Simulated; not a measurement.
The start is a generated cell, NiO placed in the AFLOW prototype AB_tP8_136_g_f (as in BeO). The structure is fully relaxed (lattice and positions, P = 0) with PBEsol (plane waves to 420 eV, PAW, scalar-relativistic). The first steps use a coarse 5×5×8 k-mesh.

Initial structure:
```yaml
crystal:
  lattice:
    - [5.22462, 0.00000, 0.00000]
    - [0.00000, 5.22462, 0.00000]
    - [0.00000, 0.00000, 3.01378]
  atoms:
    - { symbol: Ni, position: [0.33600, 0.66400, 0.00000] }
    - { symbol: Ni, position: [0.83600, 0.83600, 0.50000] }
    - { symbol: Ni, position: [0.16400, 0.16400, 0.50000] }
    - { symbol: Ni, position: [0.66400, 0.33600, 0.00000] }
    - { symbol: O, position: [0.31000, 0.31000, 0.00000] }
    - { symbol: O, position: [0.81000, 0.19000, 0.50000] }
    - { symbol: O, position: [0.19000, 0.81000, 0.50000] }
    - { symbol: O, position: [0.69000, 0.69000, 0.00000] }
```
Spin-polarised start, with parallel moments on Ni.

### Question
What pressure does the first self-consistent step give?

### Answer
+12 GPa (positive: the cell is compressed).

### Question
What is the largest force in the starting geometry, and on which atom (counted from 1)?

### Answer
About 0.7 eV/Å, on O5, O6, O7, O8 (atoms numbered as listed).

### Question
How much energy is released per atom?

### Answer
0.06 eV/atom.

### Question
How does the volume change?

### Answer
+5.0 %, from 10.28 to 10.79 Å³/atom.

### Question
What band gap does the relaxed structure have at this level?

### Answer
No gap (metallic).

The space group stays P4₂/mnm (No. 136) (the run could not lower it); the end is AFLOW prototype AB_tP8_136_g_f (as in BeO), with 8 atoms in the primitive cell. Final values are on a 9×9×16 k-mesh of the relaxed cell. No spin polarisation in the result: the starting moments vanished. A magnetic state may lie lower. Real NiO is an antiferromagnetic insulator. No Hubbard U is applied. A magnetic insulating state can be missed without it.

The run could not lose the symmetry of its start, so the end can be a saddle point.

The relaxed structure here is a generated cell of NiO: the first start was made by placing the elements on the sites of a structure type, and the end was not matched to a known phase here, so it may be hypothetical. Known forms of NiO include space group No. 225.
